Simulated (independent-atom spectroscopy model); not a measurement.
Simulated without chemical shifts from Dirac-Slater cross sections, dipole angular factors and TPP-2M paths; analyser transmission is flat. The TPP-2M gap parameter is set to 0, which shortens the paths if the solid is an insulator. Listed are full shells bound by more than 14 eV, with kinetic energy above 150 eV and area above 1 % of the strongest (a doublet is listed only if both partners pass the cuts on binding and kinetic energy, and then whole if its stronger partner passes 1 %); Auger lines and the 2s levels of N, O and F are left out, and shallow levels are bands in real solids. Conditions: photon energy 1486.7 eV, 45° between source and analyser; density 6.747 g/cm³.

Q: Every element of the compound shows at least one peak. Which elements are present, and in what ratio?

```csv
binding energy (eV),relative intensity
30.5,1.8
63.5,3.3
73.5,10.3
94.6,4.1
117.8,100.0
122.2,78.4
136.0,4.0
385.0,90.9
405.7,62.2
532.0,16.5
609.5,37.3
720.5,11.5
846.2,8.7
1070.8,27.2
```

In this model the signal per atom, relative to the largest, is 0.272 for the peak at 1070.8, 1.00 for the peak at 117.8, 0.165 for the peak at 532.0.

A: NaTlO. Assignments: 30.5 Na 2p, 63.5 Na 2s, 73.5 Tl 5p3/2, 94.6 Tl 5p1/2, 117.8 Tl 4f7/2, 122.2 Tl 4f5/2, 136.0 Tl 5s, 385.0 Tl 4d5/2, 405.7 Tl 4d3/2, 532.0 O 1s, 609.5 Tl 4p3/2, 720.5 Tl 4p1/2, 846.2 Tl 4s, 1070.8 Na 1s. Intensity over signal per atom gives Na 27.2/0.272 ≈ 100, Tl 100.0/1.00 ≈ 100, O 16.5/0.165 ≈ 100, in the ratio 1 : 1 : 1.
